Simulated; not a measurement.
SiO2 in space group P3_121 (No. 152; Si on 3b, O on 6c) at seven volumes, r²SCAN in a plane-wave PAW code, shape and atoms relaxed at each. One row is withheld.

| V (Å³/atom) | P (GPa) | gap on the k-mesh (eV) |
|---|---|---|
| 11.481 | 4.69 | 6.96 |
| 11.859 | 2.81 | 6.83 |
| 12.238 | ? | ? |
| 12.616 | 0.01 | 6.61 |
| 12.995 | -1.02 | 6.50 |
| 13.373 | -1.91 | 6.40 |
| 13.752 | -2.82 | 6.28 |

Problem. Fit the shown pressures and predict the withheld one.

Solution. P = (3/2)B₀(x^(7/2) − x^(5/2))[1 + (3/4)(B′ − 4)(x − 1)] with x = (V₀/V)^(2/3). Least squares on the six rows gives V₀ = 12.628 Å³/atom, B₀ = 39.3 GPa, B′ = 4.57. At V = 12.238, x = 1.0211 and P = 1.32 GPa. The run itself gave 1.27 GPa.

Problem. Do the same for the gap.

Solution. A parabola in y = ln(V/V₀) gives E_g = 6.61 + (-3.7)y + (-1)y² eV; at y = -0.0314 that is 6.72 eV. The run gave 6.72 eV.

The r²SCAN relaxation kept the symmetry of its start.

Potentials: the later of the program's two PAW sets.
